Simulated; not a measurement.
A run. Input:

Input:
```yaml
crystal:
  lattice:
    - [0.0, 2.5320818374, 2.5320818374]
    - [2.5320818374, 0.0, 2.5320818374]
    - [2.5320818374, 2.5320818374, 0.0]
  atoms:
    - { symbol: Li, position: [0.0, 0.0, 0.0] }
    - { symbol: Cl, position: [0.5, 0.5, 0.5] }
kpoints:
  mp_grid: { grid: [9, 9, 9] }
  band_path:
    path:
      - [[0.0, 0.0, 0.0], [0.5, 0.0, 0.5], [0.625, 0.25, 0.625]]  # Γ-X-U
      - [[0.375, 0.375, 0.75], [0.0, 0.0, 0.0], [0.5, 0.5, 0.5], [0.5, 0.25, 0.75], [0.5, 0.0, 0.5]]  # K-Γ-L-W-X
      - [VBM, CBM]
    npoints: 18
basis: { xc_grid: 2 }
hamiltonian:
  xc: pbesol
  pseudopotentials: { kind: paw }
scf:
  n_extra_bands: 8
  convergence: { dr2_threshold: 0.0000000001 }
  occupations: { method: fixed }
checkpoint: { write: static.run }
output:
  forces: true
  stress: true
  eigenvalues: true
  cutoff_correction: 700 eV
  dos:
    e_range: [-15.0, 12.0]
    de: 0.05
    nscf_kmesh: { grid: [14, 14, 14] }
    projected: { site_lists: { cell: [Cl, Li] } }
```

Output (shortened):

```
Pseudopotential: Li, paw, valence charge 3
Pseudopotential: Cl, paw, valence charge 7
Functional definition: PBEsol
Crystal: 2 atoms, lattice volume = 32.469 Å³
Basis set: ecut = 420 eV, 609 PW (Γ), exchange–correlation on 48×48×48 points (8 copies of the dense FFT grid, shifted against one another)
Bands: 13, of which v1, the nominal top of the filled ones, is band 5 counted from 1 (4 counted from 0)
Symmetry: 48 space group operations
Space group: Fm-3m (ITA 225), of the structure as read, at distance tolerance 3.2e-5 Å
k-points: 35 of 729
SCF iter   1: F=—  HF=-1267.483946 eV  |F-HF|=—  |Δ(HF+E_count)|=         —  Δρ=4.01e-3  dr2=6.92e-3  ethr=1.77e-3  ⟨swp⟩=5.1  Hψ=2416  notcnv=0  defer=196
preconditioner: auto → none
SCF iter   2: F=—  HF=-1267.481445 eV  |F-HF|=—  |Δ(HF+E_count)|=   2.50e-3  Δρ=1.19e-3  dr2=2.25e-4  ethr=6.92e-5  ⟨swp⟩=3.0  Hψ=937  notcnv=0  defer=206
SCF iter   3: F=—  HF=-1267.481376 eV  |F-HF|=—  |Δ(HF+E_count)|=   6.85e-5  Δρ=4.41e-4  dr2=3.75e-5  ethr=2.25e-6  ⟨swp⟩=2.0  Hψ=559  notcnv=0  defer=202
SCF iter   4: F=—  HF=-1267.481394 eV  |F-HF|=—  |Δ(HF+E_count)|=   1.73e-5  Δρ=4.50e-5  dr2=3.57e-7  ethr=3.75e-7  ⟨swp⟩=2.0  Hψ=381  notcnv=0  defer=117
SCF iter   5: F=—  HF=-1267.481392 eV  |F-HF|=—  |Δ(HF+E_count)|=   1.67e-6  Δρ=3.15e-6  dr2=3.90e-9  ethr=3.57e-9  ⟨swp⟩=2.8  Hψ=562  notcnv=0  defer=109
SCF iter   6: F=-1267.481392 eV  HF=-1267.481392 eV  |F-HF|=2.80e-11  |Δ(HF+E_count)|=  9.60e-11  Δρ=3.13e-7  dr2=1.62e-11  ethr=1.00e-12  ⟨swp⟩=7.4  Hψ=2682  notcnv=0
SCF 1 converged in 6 iterations: F = -1267.481392 eV  dr2 = 1.62e-11
NSCF: frozen V_eff on 16 k-points
NSCF: frozen V_eff on 16 k-points
NSCF: frozen V_eff on 16 k-points
NSCF: frozen V_eff on 1 k-points
NSCF: frozen V_eff on 5 k-points
NSCF: frozen V_eff on 8 k-points
NSCF: frozen V_eff on 8 k-points
NSCF: frozen V_eff on 8 k-points
NSCF: frozen V_eff on 8 k-points
NSCF: frozen V_eff on 4 k-points
NSCF: frozen V_eff on 2 k-points
NSCF: frozen V_eff on 129 k-points
NSCF: frozen V_eff on 104 k-points
SCF converged after 6 iterations
Free energy (F): -1267.481392 eV
Harris-Foulkes:  -1267.481392 eV  (|F-HF|=2.80e-11)
Internal energy: -1267.481392 eV  (E = F + TS)
E sigma→0 (E₀):  -1267.481392 eV
Estimated correction to a cutoff of 700 eV: -0.000425 eV
Fermi energy:    1.993715 eV
--- Per-component energies (eV) ---
  E_band       = -99.688164
  E_kinetic    = 183.538193
  E_local      = -316.161604  (includes V_loc(G=0)·N_el)
  E_nonlocal   = -4.175511
  E_hartree    = 91.173317
  E_xc         = -117.273050
  E_vxc        = -136.074072  (∫ρ·V_xc dr)
  E_paw        = -661.524255  (= ΣΔE_a)
  E_vpaw       = -9.161882  (= ΣTr[D̂ρ^β])
  E_aug_tail   = 0.000103  (compensation charges beyond the density's cutoff)
  E_ewald      = -443.137015
  E_core_change = 0.078432  (= ΣΔE_core)
  E_smearing   =  0.000000  (= −TS)
  E_closure    = 0.000000  (closes the sum)
  Σ components = -1267.481392   (vs F -1267.481392, Δ=0.00e0)
  [band-id]    e_kinetic+e_local+e_nonlocal+2·e_hartree+e_vxc+e_vpaw+e_augmentation_tail = -99.688140   (vs E_band -99.688164, Δ=2.33e-5)
--- Forces (eV/Å), atoms counted from 1 ---
  atom   1  Li     0.00000000     0.00000000     0.00000000
  atom   2  Cl     0.00000000     0.00000000     0.00000000
  max |Σ_I F_I| component: 0.0 eV/Å
--- Stress (GPa, compression-positive) ---
        0.002784       0.000000       0.000000
        0.000000       0.002784       0.000000
        0.000000       0.000000       0.002784
  P = ⅓ Tr σ = 0.0028 GPa (0.028 kbar)
--- Band table (eV; the first three rows and the last of 35) ---
  k-point 0: bands = ["-40.7786", "-11.5395", "1.9937", "1.9937", "1.9937", "8.3439", "13.6663", "13.6663", "13.6663", "16.3347", "16.3347", "16.6530", "16.6530"]
  k-point 1: bands = ["-40.7781", "-11.4732", "1.5316", "1.9576", "1.9576", "8.7355", "13.0314", "13.6774", "13.6774", "14.9885", "14.9885", "17.0242", "18.7017"]
  k-point 2: bands = ["-40.7770", "-11.2971", "0.5457", "1.8707", "1.8707", "9.1671", "12.7636", "12.7944", "12.7944", "15.4072", "15.4072", "17.5169", "21.2360"]
  k-point 34: bands = ["-40.7738", "-10.6570", "-0.4722", "-0.1106", "0.9187", "11.3282", "11.7692", "11.9475", "13.2029", "17.4546", "18.1793", "20.2625", "21.4068"]
```

Cost: around 3 core-seconds (rough) on shared cores.

The cell was relaxed with PBEsol under the symmetry of its start.

Potentials: the later of the program's two PAW sets.

The program is a plane-wave DFT code.
